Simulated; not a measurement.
RaNi (CuAu-type structure)

Method: r²SCAN, scalar-relativistic; collinear spin; PAW, 600 eV, Γ-centred 8×8×8 mesh, 0.05 eV Gaussian smearing. The datasets are the program's generated set soft_2.

```
Ra Ni
1.0
     3.92417    0.00000    0.00000
     0.00000    3.92417    0.00000
     0.00000    0.00000    3.99673
Ra Ni
1 1
Direct
  0.00000 0.00000 0.00000
  0.50000 0.50000 0.50000
```

This is a trial structure made by placing the elements on a prototype's sites, so it needn't be the stable form.

The geometry is fixed. Moments are started on Ni in several ways. q is the propagation vector of an order in a doubled cell, in units of this cell's reciprocal vectors; doubled cells take an equivalent mesh or are counted from a ferromagnetic run in the same cell, unless said otherwise. Energies count from the first row, the state in which the cell was relaxed.

The starts:
- ferromagnetic
- no spin polarisation
- antiparallel, q = (0, 0, 1/2)
- antiparallel, q = (0, 1/2, 0)
- antiparallel, q = (0, 1/2, 1/2)
- small parallel moments

Which start ends lowest, and how far above it lies the solution without spin polarisation?

Lowest: antiparallel, q = (0, 0, 1/2). Without spin polarisation the energy is 18 meV/atom higher.

```tsv
start	largest typed moment (μB)	ΔE (meV/atom)	gap on the mesh (eV)	P (GPa)	final spin moments (μB)
ferromagnetic	0.51	0.0	metal	-1.2	Ra -0.06; Ni 0.46
no spin polarisation	0.00	14.7	metal	-1.6	none
antiparallel, q = (0, 0, 1/2)	0.80	-3.5	metal	-1.1	Ni 0.54, -0.54
antiparallel, q = (0, 1/2, 0)	0.80	-1.3	metal	-1.1	Ni 0.51, -0.51
antiparallel, q = (0, 1/2, 1/2)	0.80	4.4	metal	-1.3	Ni 0.38, -0.38
small parallel moments	0.50	0.0	metal	-1.2	Ra -0.06; Ni 0.46
```

The next distinct energy lies only 2.2 meV/atom above the lowest at one geometry; relaxing each state, or a finer mesh, could change the order.

r²SCAN tends to overstate moments and magnetic energies in metals.

Only orders that fit these small cells were tried, so the real crystal's order may be another.

No spin–orbit coupling, a notable omission for heavy elements. Site moments are of spin, integrated over atomic spheres.

Timing: 7 of the runs behind this (inputs of 2 to 4 atoms) took 19 s to 3.5 min of wall time each (median 1.9 min), on 2 threads (processor not recorded). Among them: r2SCAN single point (5 runs, 2 to 4 atoms), 19 s to 2.4 min each; r2SCAN fixed-volume relaxation (2 atoms), 1.9 min. This isn't a like-for-like benchmark. The program was a development build.
